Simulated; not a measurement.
NaAt (rocksalt structure)

Method: r²SCAN, scalar-relativistic; no spin polarisation; PAW, 600 eV, 6×6×6 k-mesh, Gaussian smearing of 0.05 eV. The datasets are the program's generated set soft_2.

```xyz
2
Lattice="0.0000 3.3287 3.3287 3.3287 0.0000 3.3287 3.3287 3.3287 0.0000" Properties=species:S:1:pos:R:3 pbc="T T T"
Na    3.3287    3.3287    3.3287
At    0.0000    0.0000    0.0000
```

The structure was built from a prototype; whether the compound forms in it isn't claimed.

Elastic constants come from the stress of slightly strained cells with relaxed atoms, in GPa, Voigt order xx, yy, zz, yz, xz, xy in the Cartesian frame of the vectors above.

```
31.9  7.2  7.2  0.0  0.0  0.0
 7.2 31.9  7.2  0.0  0.0  0.0
 7.2  7.2 31.9  0.0  0.0  0.0
 0.0  0.0  0.0  6.9  0.0  0.0
 0.0  0.0  0.0  0.0  6.9  0.0
 0.0  0.0  0.0  0.0  0.0  6.9
```

Task: Work out the Voigt, Reuss and Hill moduli.

Result: Voigt: K = (C11 + C22 + C33 + 2(C12 + C13 + C23))/9 = 15.4 GPa, G = (C11 + C22 + C33 − C12 − C13 − C23 + 3(C44 + C55 + C66))/15 = 9.1 GPa. Reuss, from the compliances S = C⁻¹: K = 15.4 GPa, G = 8.4 GPa. Hill means: K = 15.4 GPa, G = 8.7 GPa.

Task: And Young's modulus, Poisson's ratio, Pugh's ratio and the anisotropy?

Result: E = 9KG/(3K + G) = 22 GPa, ν = (3K − 2G)/(6K + 2G) = 0.26, K/G = 1.77 (over the 1.75 that Pugh's rule, made for metals, takes as the line between brittle and ductile), universal anisotropy index 5G_V/G_R + K_V/K_R − 6 = 0.42. The eigenvalues of C are 6.9, 6.9, 6.9, 25, 25, 46 GPa, all positive.

Task: What sound velocities and Debye temperature follow for a polycrystal?

Result: With a density of 5.245 g/cm³ (mean mass 116.5 u, 36.88 Å³/atom), K = 15.45 and G = 8.75 GPa from the unrounded constants, v_l = √((K + 4G/3)/ρ) = 2270 m/s and v_t = √(G/ρ) = 1290 m/s. The mean [(1/v_l³ + 2/v_t³)/3]^(−1/3) is 1440 m/s, and θ_D = (ħ/k_B)(6π²/V)^(1/3) v_m ≈ 128 K, with V the volume an atom. This is the low-temperature, elastic estimate.

For a cubic crystal three numbers say it all: C11 = 31.9, C12 = 7.2, C44 = 6.9 GPa. K = (C11 + 2C12)/3 = 15.4 GPa. The two shear moduli are C44 and C′ = (C11 − C12)/2 = 12.4 GPa, so Zener's ratio C44/C′ is 0.56: the crystal is stiffest along ⟨100⟩ and softest along ⟨111⟩. The Cauchy pressure C12 − C44 is 0.3 GPa; pair forces would make it zero if every atom sat on a centre of inversion, as here.

The equation of state, an independent route, gives B0 = 15.4 GPa, against 15.4 GPa here.

It took of the order of 40 core-seconds on a shared host.

These numbers lack spin–orbit coupling. The cutoff lies a little under the one recommended for one of the datasets.
